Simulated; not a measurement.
TaRu:
```xyz
2
Lattice="3.0562 0.0000 0.0000 0.0000 3.0562 0.0000 0.0000 0.0000 3.4240" Properties=species:S:1:pos:R:3 pbc="T T T"
Ta     1.5281     1.5281     1.7120
Ru     0.0000     0.0000     0.0000
```

Relaxed with PBE. Special points in fractions of this cell's reciprocal vectors: Γ (0.000, 0.000, 0.000); X (0.000, 0.500, 0.000); M (0.500, 0.500, 0.000); Z (0.000, 0.000, 0.500); R (0.000, 0.500, 0.500); A (0.500, 0.500, 0.500).

### Question
List the band energies nearest the Fermi level at these points for PBE in a plane-wave PAW code.

### Answer
In eV from the Fermi level; about four levels below and three above (degenerate sets whole), none deeper than 8.9 eV; points with the same levels are listed once.

```json
[
 {"k": "Γ", "below": "-5.49 -2.29 -2.29 -1.40", "above": "0.41 1.82 4.29"},
 {"k": "X", "below": "-1.96 -1.92 -1.15 -0.69", "above": "0.54 1.72 2.45"},
 {"k": "M", "below": "-5.91 -5.74 -4.48 -4.48", "above": "0.33 1.21 1.40 1.40"},
 {"k": "Z", "below": "-1.73 -1.73 -0.76 0.00", "above": "0.89 0.89 2.94"},
 {"k": "R", "below": "-5.61 -3.33 -3.30 -0.86", "above": "0.54 0.62 0.62"},
 {"k": "A", "below": "-3.16 -2.48 -2.48 -0.33", "above": "0.37 3.66 5.16"}
]
```

Space group P4/mmm (L1₀ or tetragonal B2). The workflow started from a Materials Project entry (that database holds measured and hypothetical structures alike); the Crystallography Open Database files this formula in space group No. 123, but the cells were not matched. Whether it is the stable phase at ambient conditions was not checked. The cell was relaxed with PBE under the symmetry of its start; its stability against distortions is not shown here. No spin polarisation was allowed. Scalar-relativistic: spin–orbit coupling is off unless named, which matters more the heavier the elements.

Potentials: the later of the program's two PAW sets.
